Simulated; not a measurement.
# Competing defect configurations in cubic perovskite SrTiO3, charge 0

Calculated with an electronic-structure code (density functional theory, PAW, plane waves); no spin–orbit coupling unless a column names it. Supercell Sr6Cd2Ti8O24, charge 0, a = 7.783 Å, b = 7.783 Å, c = 7.783 Å, α = 90.00°, β = 90.00°, γ = 90.00°, the single k point (¼, ¼, ¼) without its symmetry partners. All starts hold the same atoms, so total energies compare directly. Each was relaxed with PBEsol in a fixed cell; other functionals are single points on PBEsol atoms.

Starts (places in fractions of the cell):
- start 1: Cd started on a Sr site and Cd started on a Sr site, 5.50 Å apart on the ideal sites at (0.500, 0.500, 0.500; 0.000, 0.000, 0.500)
- start 2: Cd started on a Sr site and Cd started on a Sr site, 6.74 Å apart on the ideal sites at (0.500, 0.500, 0.500; 0.000, 0.000, 0.000)
- start 3: Cd started on a Sr site and Cd started on a Sr site, 3.89 Å apart on the ideal sites at (0.500, 0.500, 0.500; 0.000, 0.500, 0.500)

**Question.** Which start is likely to end lowest, and by about how much?

**Answer.** PBEsol: start 2, by 0.09 eV over the next; r²SCAN: start 2, by 0.11 eV over the next.

```csv
start,PBEsol energy above the lowest (eV),r²SCAN energy above the lowest (eV),"moment (μB; PBEsol, r²SCAN)",nearest atoms at the end (Å)
start 1,0.09,0.11,0 (no spin),"O 2.28, O 2.31, O 2.35, O 2.45"
start 2,0.00,0.00,0 (no spin),"O 2.31, O 2.34, O 2.35, O 2.38"
start 3,0.21,0.21,0 (no spin),"O 2.30, O 2.31, O 2.40, O 2.43"
```

The functionals agree on the lowest. By r²SCAN the Boltzmann weight of the second against the lowest is about 0.3 at 1000 K, before site counts and vibrations. In start 3 the two lie half a cell apart, so each meets a partner on both sides. By r²SCAN, against the pair started farthest apart (start 2), the nearest (start 3) lies 0.21 eV higher; the far pair isn't yet free of its partner and images.

Nearest atoms count from the first placed atom, else from the first vacant site. Each end is a point of small forces, not tested as a minimum, and a lower structure may exist that no start reached. The ideal cubic host may itself distort, and open points of one kind can be equal by symmetry.

Wall times with 40 atoms in the input: PBEsol relaxation (3 runs), 17 to 73 s each on one NVIDIA H100 GPU, with 2 threads; r2SCAN single point (3 runs), 39 to 43 s each on 2 threads. They ran on 2 threads of AMD EPYC 7R13, plus one NVIDIA H100 GPU for 3 of the runs. Launch command of the longest: `dft run in.yaml --threads 2 --pin off --max-ram 30400MiB --runs-dir r --events-out ev --progress --plain --backend cuda --devices 0, --max-vram 18GiB`. Each time covers all that its run computed. The machines were shared with other jobs. The program was a development build.
